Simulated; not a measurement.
Crystals of one space group, with the same sites and like axis ratios (P4/mmm), relaxed and computed with an electronic-structure code at the PBEsol level (PAW).

```json
[
 {"crystal": "BaGaHO2", "a (Å)": "3.976", "V (Å³/atom)": "12.16", "spin order, net moment (μB/atom)": "not spin-polarised", "gap (eV)": "0.35", "ΔH_f (eV/atom)": "-1.73", "B₀ by P(V) fit (GPa)": "122"},
 {"crystal": "BaNbHO2", "a (Å)": "___", "V (Å³/atom)": "___", "spin order, net moment (μB/atom)": "moments vanished", "gap (eV)": "___", "ΔH_f (eV/atom)": "___", "B₀ by P(V) fit (GPa)": "___"},
 {"crystal": "LaNbHO2", "a (Å)": "4.094", "V (Å³/atom)": "12.25", "spin order, net moment (μB/atom)": "moments vanished", "gap (eV)": "none", "ΔH_f (eV/atom)": "-1.94", "B₀ by P(V) fit (GPa)": "162"},
 {"crystal": "BaInHO2", "a (Å)": "4.284", "V (Å³/atom)": "14.24", "spin order, net moment (μB/atom)": "not spin-polarised", "gap (eV)": "0.71", "ΔH_f (eV/atom)": "-1.59", "B₀ by P(V) fit (GPa)": "104"}
]
```

Question: What belongs in the gaps?

Answer: 
- BaNbHO2, a (Å): 4.106
- BaNbHO2, V (Å³/atom): 13.20
- BaNbHO2, gap (eV): none
- BaNbHO2, ΔH_f (eV/atom): -1.97
- BaNbHO2, B₀ by P(V) fit (GPa): 134

Typed or built starts, not in the databases checked: BaGaHO2, P4/mmm (Ba on 1d, Ga on 1a, O on 2f, H on 1b); BaNbHO2, P4/mmm (Ba on 1d, Nb on 1a, O on 2f, H on 1b); LaNbHO2, P4/mmm (La on 1d, Nb on 1a, O on 2f, H on 1b); BaInHO2, P4/mmm (Ba on 1d, In on 1a, O on 2f, H on 1b). Began spin-polarised and lost the moments: BaNbHO2, P4/mmm (Ba on 1d, Nb on 1a, O on 2f, H on 1b); LaNbHO2, P4/mmm (La on 1d, Nb on 1a, O on 2f, H on 1b). Unstable at this level: LaNbHO2, P4/mmm (La on 1d, Nb on 1a, O on 2f, H on 1b); BaInHO2, P4/mmm (Ba on 1d, In on 1a, O on 2f, H on 1b). All cells were relaxed under the symmetry of their starts (and spin orders); stability against distortions was not tested throughout. Spin–orbit coupling is left out wherever it is not named.

Potentials: the earlier of the program's two PAW sets. The files were generated under PBE; for other functionals the program regenerates the frozen cores, and for LDA and PBEsol the local potential too.

Formation energies count from the lowest solids of the elements computed at the same level, not from gases.
